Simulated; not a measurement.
Data:

ZnSe:
```xyz
2
Lattice="0.0000 2.8326 2.8326 2.8326 0.0000 2.8326 2.8326 2.8326 0.0000" Properties=species:S:1:pos:R:3 pbc="T T T"
Se     4.2490     4.2490     4.2490
Zn     0.0000     0.0000     0.0000
```

This is the r²SCAN-relaxed structure.

Question: All from DFT-r²SCAN with PAW potentials, unless another level is named. Predict the Born charges (a third of the trace).

Answer: Se -2.05, Zn +2.05 e.

Question: What about the Bader charges?

Answer: Se -0.83, Zn +0.83 e.

Question: What about the electronic dielectric constant ε∞ (DFPT)?

Answer: 6.41.

Question: And the largest static χ(2) component?

Answer: 46 pm/V.

Space group F-43m (zinc blende). The r²SCAN relaxation kept the symmetry of its start; phonons on a q-mesh show no instability. Scalar-relativistic: spin–orbit coupling is off unless named, which matters more the heavier the elements.

Potentials: the later of the program's two PAW sets.
